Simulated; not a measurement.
Starting cell, YN (rock salt):

```yaml
crystal:
  lattice:
    - [0.00000, 4.85611, 4.85611]
    - [2.42806, 2.42806, 4.85611]
    - [2.42806, 2.42806, 0.00000]
  atoms:
    - { symbol: Y, position: [0.00000, 0.50000, 0.50000] }
    - { symbol: Y, position: [0.50000, 0.50000, 0.50000] }
    - { symbol: N, position: [0.00000, 0.00000, 0.00000] }
    - { symbol: N, position: [0.50000, 0.00000, 0.00000] }
```

A phonon eigenvector at X = (0.5, 0.5, 0.0) is frozen into this cell: atom i moves by Q times the vector below, so Q is the largest atomic displacement, in Å. The cell is held. (q is in reciprocal vectors of the primitive cell; the cell shown is doubled to hold the pattern.)

```tsv
atom	x	y	z
Y1	0.000	0.000	-1.000
Y2	0.000	0.000	1.000
N3	0.000	0.000	0.558
N4	0.000	0.000	-0.558
```

These are PBEsol (plane waves to 420 eV, PAW, scalar-relativistic) values and carry that method's errors. k mesh 12×12×12 (Γ-centred), Fermi-Dirac smearing 0.05 eV. The energy includes the smearing's −TS. The relaxation of YN began in Pnma and ended in this group. YN is run without spin polarisation. YN was relaxed with its symmetry unable to fall. The zero of ΔE is the undisplaced structure.

The scan covers Q from -0.100 to 0.100 Å in 13 points.

### Question
Which space group does the distorted structure have?

### Answer
P4/nmm (No. 129), lowered from Fm-3m.

### Question
What is the energy change at Q = 0.100 Å?

### Answer
194.8 meV/cell.

### Question
What harmonic wavenumber does the curvature at Q = 0 give?

### Answer
234 cm⁻¹.

(For displaced atoms, the force is minus the slope of the energy, and its curvature is a force constant, which sets phonon frequencies.)
